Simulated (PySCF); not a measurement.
## HBr2Ga (SMILES [Br][GaH][Br]): values from several kinds of calculation

```
quantity                         value                     level  conditions
--------------------------  ----------  ------------------------  ----------
dipole moment                   1.41 D   B3LYP/def2-TZVPD, PySCF         [1]
dipole moment                   1.50 D  M06-2X/def2-TZVPD, PySCF         [2]
dipole moment                   1.33 D     PBE/def2-TZVPD, PySCF         [2]
dipole moment                   1.32 D     PBE/def2-TZVPD, PySCF         [1]
highest occupied level        -8.25 eV   B3LYP/def2-TZVPD, PySCF         [1]
highest occupied level        -9.73 eV  M06-2X/def2-TZVPD, PySCF         [2]
highest occupied level        -7.26 eV     PBE/def2-TZVPD, PySCF         [1]
highest occupied level        -7.27 eV     PBE/def2-TZVPD, PySCF         [2]
mean static polarisability  73.8 bohr³   B3LYP/def2-TZVPD, PySCF         [1]
mean static polarisability  71.5 bohr³  M06-2X/def2-TZVPD, PySCF         [2]
mean static polarisability  76.1 bohr³     PBE/def2-TZVPD, PySCF         [1]
mean static polarisability  76.6 bohr³     PBE/def2-TZVPD, PySCF         [2]
orbital gap                    6.12 eV   B3LYP/def2-TZVPD, PySCF         [1]
orbital gap                    8.38 eV  M06-2X/def2-TZVPD, PySCF         [2]
orbital gap                    4.60 eV     PBE/def2-TZVPD, PySCF         [2]
orbital gap                    4.62 eV     PBE/def2-TZVPD, PySCF         [1]
```

[1] gas phase, geometry ωB97X-D3(BJ)/def2-SVP. [2] gas phase, geometry PBE0-D3(BJ)/def2-SVP.

Each value carries the errors of the level beside it; levels differ from row to row.
